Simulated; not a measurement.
# Ti2H3: rattling a relaxed structure

It was relaxed at this level from a Materials Project cell.

These are results of DFT PBE, scalar-relativistic, plane waves, PAW, not measurements. Cutoff 420 eV; k points 10×10×10 on the computed 10-atom cell (Γ-centred); Gaussian smearing, width 0.10 eV; no spin polarisation.

The cell below (10 atoms, space group P4_2/mcm (No. 132)) is relaxed within its symmetry.

```cif
data_structure
_symmetry_space_group_name_H-M 'P 1'
_symmetry_Int_Tables_number 1
_cell_length_a 4.3559
_cell_length_b 4.3559
_cell_length_c 4.4038
_cell_angle_alpha 90.000
_cell_angle_beta 90.000
_cell_angle_gamma 90.000
_cell_volume 83.56
loop_
_atom_site_label
_atom_site_type_symbol
_atom_site_fract_x
_atom_site_fract_y
_atom_site_fract_z
_atom_site_occupancy
Ti1 Ti 0.73877 0.26123 0.00000 1
Ti2 Ti 0.26123 0.73877 0.00000 1
Ti3 Ti 0.26123 0.26123 0.50000 1
Ti4 Ti 0.73877 0.73877 0.50000 1
H1 H 0.50000 0.00000 0.75000 1
H2 H 0.50000 0.00000 0.25000 1
H3 H 0.00000 0.50000 0.75000 1
H4 H 0.00000 0.50000 0.25000 1
H5 H 0.00000 0.00000 0.75000 1
H6 H 0.00000 0.00000 0.25000 1
```

For the test it was strained at random (σ = 1.5 % a component), the atoms were moved at random (σ = 0.05 Å), and all was relaxed again on a coarse 6×6×6 mesh (in the run’s order of axes) with 0.20 eV smearing, with no symmetry imposed.

Problem. Is the structure stable against such a distortion?

Solution. It returns, within 1 meV/atom of the unmoved cell on that mesh and with the same symmetry when read at 0.1 Å. So it is stable against the distortions that fit this cell and that this random move excites. Modes that don't fit the cell aren't tested.

Wall time of the runs with 10 atoms in the input, where recorded: PBE single point, 3 s; PBE cell relaxation (2 runs), 45 to 77 s each. They ran on one thread of Intel Xeon 6975P-C (Granite Rapids). Launch command: `dft run input.yaml --threads 1 --pin off --max-ram 2560MiB --backend cpu --events-out ev --progress --plain --runs-dir out`. This isn't a like-for-like benchmark. The hosts were shared, and the program was a development build.
